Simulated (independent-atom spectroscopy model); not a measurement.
**X-ray reflectivity of IrO₂ / HfN / InSb / Rh / SrTiO₃**

Model calculation of the specular X-ray reflectivity by Parratt recursion with Névot-Croce roughness and Henke factors; no beam divergence or background; θ is the grazing angle of incidence, not 2θ. Photon energy 10000 eV; layers from the top.

```tsv
layer	density (g/cm³)	thickness (nm)	roughness of its top (nm)
IrO₂	10.95	35.3	0.44
HfN	12.35	16.9	0.86
InSb	5.21	23.6	0.97
Rh	11.1	11.5	0.88
SrTiO₃	5.12	substrate	0.7
```

(θ (°), log₁₀ R): (0.060, -0.01), (0.070, -0.01), (0.080, -0.01), (0.090, -0.01), (0.100, -0.02), (0.110, -0.02), (0.120, -0.02), (0.130, -0.02), (0.140, -0.02), (0.150, -0.02), (0.160, -0.03), (0.170, -0.03), (0.180, -0.03), (0.190, -0.03), (0.200, -0.04), (0.210, -0.04), (0.220, -0.04), (0.230, -0.05), (0.240, -0.05), (0.250, -0.05), (0.260, -0.06), (0.270, -0.06), (0.280, -0.07), (0.290, -0.08), (0.300, -0.09), (0.310, -0.11), (0.320, -0.14), (0.330, -0.18), (0.340, -0.30), (0.350, -0.49), (0.360, -0.58), (0.370, -0.75), (0.380, -0.93), (0.390, -0.95), (0.400, -0.99), (0.410, -1.15), (0.420, -1.06), (0.430, -1.34), (0.440, -1.59), (0.450, -1.30), (0.460, -1.30), (0.470, -1.44), (0.480, -1.67), (0.490, -1.75), (0.500, -1.62), (0.510, -1.72), (0.520, -1.82), (0.530, -1.71), (0.540, -1.88), (0.550, -2.08), (0.560, -1.74), (0.570, -1.72), (0.580, -2.28), (0.590, -2.48), (0.600, -1.87), (0.610, -1.88), (0.620, -2.23), (0.630, -2.24), (0.640, -2.13), (0.650, -2.42)

The reflectivity stays below one half from 0.35° on. Away from its ends the grid shows 7 minima deeper than 0.02 in log₁₀ R, and log₁₀ R is -2.4 at 0.65°.
